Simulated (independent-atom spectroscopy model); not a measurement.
**EuSiPd: X-ray fluorescence**

Material: EuSiPd, density 7.134 g/cm³ (from a DFT-relaxed cell). Calculated with the Sherman equation for a thick sample under monochromatic light: primary fluorescence only, ideal detector. Only a fixed set of main lines is modelled (Kα, Kβ; from Sc Lℓ, Lη, Lα, Lβ1-4,6,15, Lγ1-3; from Gd Mα and Mβ, which are rough), and Siegbahn partners within 80 eV are merged at their weighted mean. Lines under 1 keV or 0.3 % are left out.

Input settings:

```yaml
task: "xrf"
elements: ["Eu", "Si", "Pd"]
counts: [1, 1, 1]
density: 7.134   # g/cm^3
photon_energy: 22.163   # keV
incidence_angle: 60   # deg
take_off_angle: 40   # deg
```

Conditions: 22.163 keV photons, incidence 60°, take-off 40° from the surface.

```
energy (keV)  assignment  relative intensity  depth (μm)
       2.838    Pd Lα1,2                 3.7        0.83
       2.990      Pd Lβ1                 1.5        0.94
       3.062    Pd Lβ3,4                0.97        0.99
       3.172   Pd Lβ2,15                0.39         1.1
       5.177       Eu Lℓ                 3.0         2.0
       5.817       Eu Lη                 1.7         2.7
       5.843    Eu Lα1,2               100.0         2.7
       6.438      Eu Lβ4                16.4         3.5
       6.457      Eu Lβ1                79.5         3.5
       6.571      Eu Lβ3                24.9         3.6
       6.617      Eu Lβ6                 1.3         3.7
       6.844   Eu Lβ2,15                24.6         4.0
       7.484      Eu Lγ1                12.0         3.0
       7.784    Eu Lγ2,3                 7.6         2.7
```

The depth is the 1/e sampling depth of each line in this geometry.

Question: How do the shares of the listed intensity compare with the atomic fractions?

Answer: Eu: 97.7 % of the intensity, 33.3 % of the atoms; Pd: 2.3 % of the intensity, 33.3 % of the atoms. Excitation, fluorescence yield and absorption in the matrix differ from line to line. No peak is listed for Si (not excited, outside the range or under the cut).
